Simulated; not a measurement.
MoIr:
```cif
data_Ir2Mo2
_chemical_formula_sum 'Mo2 Ir2'
_space_group_name_H-M_alt 'Pmma'
_space_group_IT_number 51
_space_group_name_Hall '-P 2a 2a'
_cell_length_a 4.43175
_cell_length_b 2.75766
_cell_length_c 4.82051
_cell_angle_alpha 90.000
_cell_angle_beta 90.000
_cell_angle_gamma 90.000
loop_
_space_group_symop_operation_xyz
  'x, y, z'
  '-x, -y, -z'
  '-x+1/2, -y, z'
  'x+1/2, y, -z'
  'x+1/2, -y, -z'
  '-x+1/2, y, z'
  '-x, y, -z'
  'x, -y, z'
loop_
_atom_site_label
_atom_site_type_symbol
_atom_site_symmetry_multiplicity
_atom_site_Wyckoff_symbol
_atom_site_fract_x
_atom_site_fract_y
_atom_site_fract_z
_atom_site_occupancy
Mo1 Mo 2 e 0.75000 0.00000 0.17048 1
Ir1 Ir 2 f 0.25000 0.50000 0.32495 1
```

Relaxed with r²SCAN.

Q: Which orbitals make up the states near the Fermi level in r²SCAN (plane waves, PAW)?

A: Within 0.5 eV of the Fermi level: Mo 4d 56 %, Ir 5d 31 %, outside the projected shells 6 %. Projections are on Löwdin-orthogonalised atomic valence shells; empty p or d shells of many metals are not among them.

Q: Tabulate the density of states.

A: States/eV per cell of 4 atoms, in 0.25 eV bins, energy from the Fermi level.

| E (eV) | total | Ir 5d | Mo 4d | Ir 6s |
|---|---|---|---|---|
| -7.85 | 0.40 | 0.02 | 0.02 | 0.20 |
| -7.60 | 0.48 | 0.03 | 0.03 | 0.24 |
| -7.35 | 0.55 | 0.04 | 0.04 | 0.27 |
| -7.10 | 0.73 | 0.10 | 0.11 | 0.33 |
| -6.85 | 1.30 | 0.29 | 0.33 | 0.46 |
| -6.60 | 2.52 | 0.69 | 0.75 | 0.75 |
| -6.35 | 2.48 | 0.91 | 0.76 | 0.56 |
| -6.10 | 3.27 | 1.56 | 1.04 | 0.42 |
| -5.85 | 4.23 | 2.23 | 1.32 | 0.35 |
| -5.60 | 5.18 | 3.02 | 1.55 | 0.25 |
| -5.35 | 4.26 | 2.55 | 1.24 | 0.13 |
| -5.10 | 4.48 | 2.68 | 1.31 | 0.12 |
| -4.85 | 3.76 | 2.40 | 1.02 | 0.11 |
| -4.60 | 5.72 | 3.63 | 1.57 | 0.14 |
| -4.35 | 4.58 | 2.96 | 1.22 | 0.10 |
| -4.10 | 4.28 | 2.86 | 1.08 | 0.10 |
| -3.85 | 4.60 | 2.92 | 1.33 | 0.12 |
| -3.60 | 4.39 | 2.78 | 1.26 | 0.11 |
| -3.35 | 2.53 | 1.65 | 0.69 | 0.06 |
| -3.10 | 4.07 | 2.70 | 1.08 | 0.11 |
| -2.85 | 5.42 | 3.34 | 1.68 | 0.15 |
| -2.60 | 4.67 | 2.83 | 1.50 | 0.14 |
| -2.35 | 5.64 | 3.32 | 1.89 | 0.17 |
| -2.10 | 5.94 | 3.48 | 2.01 | 0.14 |
| -1.85 | 4.81 | 2.61 | 1.80 | 0.11 |
| -1.60 | 3.44 | 1.64 | 1.49 | 0.09 |
| -1.35 | 4.66 | 1.86 | 2.42 | 0.10 |
| -1.10 | 4.82 | 1.87 | 2.50 | 0.10 |
| -0.85 | 4.48 | 1.71 | 2.32 | 0.09 |
| -0.60 | 4.63 | 1.64 | 2.47 | 0.09 |
| -0.35 | 4.06 | 1.25 | 2.31 | 0.08 |
| -0.10 | 2.87 | 0.93 | 1.58 | 0.06 |
| 0.15 | 2.26 | 0.71 | 1.26 | 0.05 |
| 0.40 | 1.91 | 0.58 | 1.09 | 0.04 |
| 0.65 | 1.76 | 0.53 | 1.04 | 0.03 |
| 0.90 | 1.87 | 0.58 | 1.13 | 0.03 |
| 1.15 | 2.60 | 0.80 | 1.61 | 0.04 |
| 1.40 | 2.79 | 1.00 | 1.64 | 0.05 |
| 1.65 | 3.51 | 1.27 | 2.08 | 0.06 |
| 1.90 | 4.13 | 1.54 | 2.40 | 0.08 |
| 2.15 | 4.82 | 1.62 | 2.97 | 0.08 |
| 2.40 | 4.76 | 1.45 | 3.02 | 0.10 |
| 2.65 | 3.85 | 0.95 | 2.64 | 0.10 |
| 2.90 | 4.35 | 1.03 | 3.06 | 0.10 |

The workflow started from a Materials Project entry (that database holds measured and hypothetical structures alike); the Crystallography Open Database files this formula in space group No. 51, but the cells were not matched. Whether it is the stable phase at ambient conditions was not checked. Symmetry was held in the r²SCAN relaxation; its stability against distortions is not shown here. The run is not spin-polarised. Scalar-relativistic: spin–orbit coupling is off unless named, which matters more the heavier the elements.

Potentials: the later of the program's two PAW sets.
